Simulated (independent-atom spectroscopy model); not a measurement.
**X-ray reflectivity of In₂O₃ / GaN**

Simulated: specular X-ray reflectivity by Parratt recursion with Névot-Croce roughness and Henke factors; no beam divergence or background; θ is the grazing angle of incidence, not 2θ. Photon energy 8047.8 eV; layers from the top.

```csv
layer,density (g/cm³),thickness (nm),roughness of its top (nm)
In₂O₃,6.61,11.8,0.44
GaN,6.15,substrate,0.74
```

(θ (°), log₁₀ R): (0.100, -0.02), (0.150, -0.03), (0.200, -0.05), (0.250, -0.07), (0.300, -0.12), (0.350, -0.45), (0.400, -0.85), (0.450, -1.25), (0.500, -1.63), (0.550, -1.90), (0.600, -2.03), (0.650, -2.14), (0.700, -2.29), (0.750, -2.47), (0.800, -2.67), (0.850, -2.84), (0.900, -2.94), (0.950, -3.01), (1.000, -3.08), (1.050, -3.18), (1.100, -3.32), (1.150, -3.46), (1.200, -3.59), (1.250, -3.67), (1.300, -3.72), (1.350, -3.78), (1.400, -3.86), (1.450, -3.97), (1.500, -4.09), (1.550, -4.19), (1.600, -4.27), (1.650, -4.33), (1.700, -4.39), (1.750, -4.46), (1.800, -4.55), (1.850, -4.65), (1.900, -4.75), (1.950, -4.83), (2.000, -4.89), (2.050, -4.96), (2.100, -5.02), (2.150, -5.10), (2.200, -5.19), (2.250, -5.28), (2.300, -5.36), (2.350, -5.44), (2.400, -5.51), (2.450, -5.58), (2.500, -5.65), (2.550, -5.73)

The reflectivity stays below one half from 0.35° on. Away from its ends the grid shows no minima deeper than 0.02 in log₁₀ R, and log₁₀ R is -5.7 at 2.55°.
